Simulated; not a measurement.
### Question
WS2 in space group R3m (No. 160; W on 3a, S on 3a, S on 3a) is relaxed with r²SCAN+D4 in a plane-wave PAW code. What lattice parameters of the conventional cell result?

### Answer
a = 3.173 Å, c = 18.815 Å.

### Question
Give the free coordinates with the occupied sites.

### Answer
In one choice of origin and axes:

```csv
atom,site,symmetry,x,y,z
W,3a,3m,0.0000,0.0000,0.0007
S,3a,3m,0.0000,0.0000,0.4169
S,3a,3m,0.0000,0.0000,0.2511
```

### Question
Is it a metal or does it have a gap at this level?

### Answer
A gap of 1.21 eV, indirect.

The workflow started from a Materials Project entry (that database holds measured and hypothetical structures alike); the Crystallography Open Database files this formula in space group No. 160, but the cells were not matched. It is not the phase usual at ambient conditions (space group No. 194). The cell was relaxed with r²SCAN+D4 under the symmetry of its start; its stability against distortions is not shown here. No spin polarisation was allowed. Scalar-relativistic: spin–orbit coupling is off unless named, which matters more the heavier the elements.

Potentials: the later of the program's two PAW sets.
